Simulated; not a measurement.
LiF in space group P6_3/mmc (No. 194; Li on 2d, F on 2c) under volume change, r²SCAN (plane waves, PAW), shape and atoms relaxed at each volume.

```csv
V (Å³/atom),E − E(relaxed) (meV/atom),P (GPa),gap on the k-mesh (eV)
8.478,17.6,7.29,9.06
8.758,7.4,4.47,8.88
9.037,[?],[?],[?]
9.317,0.0,0.00,8.53
9.596,1.6,-1.76,8.37
9.876,[?],[?],[?]
10.155,12.8,-4.56,8.08
```

Problem. What belongs in the gaps?

Solution. 
- 9.037, E − E(relaxed) (meV/atom): 1.7
- 9.037, P (GPa): 2.06
- 9.037, gap on the k-mesh (eV): 8.70
- 9.876, E − E(relaxed) (meV/atom): 6.0
- 9.876, P (GPa): -3.27
- 9.876, gap on the k-mesh (eV): 8.22

Problem. What does a third-order Birch–Murnaghan fit give for V₀, B₀ and B′?

Solution. V₀ = 9.32 Å³/atom, B₀ = 63.4 GPa, B′ = 4.2.

Problem. How does the gap respond to pressure near equilibrium?

Solution. dE_g/d ln V ≈ -5.4 eV, so dE_g/dP = −(dE_g/d ln V)/B₀ ≈ 86 meV/GPa (for the gap sampled on this mesh).

The start of the workflow was typed in or built on a structure type; neither database checked (COD, Materials Project) lists it. It is not the phase usual at ambient conditions (space group No. 225). The cell was relaxed with r²SCAN under the symmetry of its start; its stability against distortions is not shown here.

Potentials: the later of the program's two PAW sets.
